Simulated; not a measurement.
## Calculated ³³S NMR of the central transition for MoS2

Cell: a COD entry, ions relaxed with PBE at fixed cell.

Space group P6_3/mmc (No. 194); a = 3.1690, c = 12.3240 Å, γ = 120.00°.

```
site  Wyckoff  site symmetry       x       y       z
  Mo       2c           -6m2  0.3333  0.6667  0.2500
   S       4f            3m.  0.3333  0.6667  0.6233
```

One atom of each set is listed.

The numbers come from a DFT calculation (LDA, plane waves and PAW, scalar-relativistic, collinear spin, 420 eV cutoff, Γ-centred 11×11×3 k-points, Fermi–Dirac smearing 0.02 eV). Start moments as typed (μB): 2 on each Mo, none on the rest.

³³S has I = 3/2 and Q = -69.40 mb (Pyykkö 2018); at 9.4 T its Larmor frequency is ν₀ = 30.8 MHz. Only the quadrupole interaction is simulated: positions count from each site's isotropic chemical shift, and shift anisotropy, dipolar and J coupling are left out.

Q: Simulate the second-order pattern (static powder, Gaussian broadening 7 kHz) of site S (3 Mo at 2.41 Å).

A: The calculation gives C_Q = 8.93 MHz and η = 0.00, so ν_Q = 4.47 MHz and the centre of gravity lies at -2108 ppm (-64.8 kHz).

| offset (kHz) | height |
| --- | --- |
| -237.0 | 0 |
| -224.8 | 8 |
| -212.5 | 100 |
| -200.3 | 57 |
| -188.1 | 43 |
| -175.8 | 35 |
| -163.6 | 32 |
| -151.3 | 29 |
| -139.1 | 27 |
| -126.9 | 26 |
| -114.6 | 24 |
| -102.4 | 24 |
| -90.1 | 23 |
| -77.9 | 22 |
| -65.6 | 22 |
| -53.4 | 22 |
| -41.2 | 21 |
| -28.9 | 21 |
| -16.7 | 21 |
| -4.4 | 21 |
| 7.8 | 17 |
| 20.1 | 17 |
| 32.3 | 18 |
| 44.5 | 19 |
| 56.8 | 21 |
| 69.0 | 22 |
| 81.3 | 25 |
| 93.5 | 30 |
| 105.7 | 40 |
| 118.0 | 71 |
| 130.2 | 6 |
| 142.5 | 0 |

An axis of threefold or higher order runs through S, so V_zz lies along it and η is zero.

At this cell the LDA pressure is -5 GPa, so with LDA the cell would shrink if it were relaxed. The largest force is 0.4 eV/Å, so the atoms aren't at the calculated equilibrium and relaxing them would move these values. Without spin–orbit coupling (the program notes it for Mo) the gradients can shift by some per cent, and by up to a factor of two, as the program warns. The start moments die out, and the run ends without spin.

Cost: the run behind this (6 atoms in its input) took 3.5 s on 4 threads of AMD EPYC 9R45 (Zen 5), with a peak memory of 0.64 GiB. Launch command: `dft run input.yaml --threads 4 --pin off --max-ram 10240MiB --backend cpu --events-out ev --progress --plain --runs-dir out`. The host was shared with other jobs. The program was a development build.
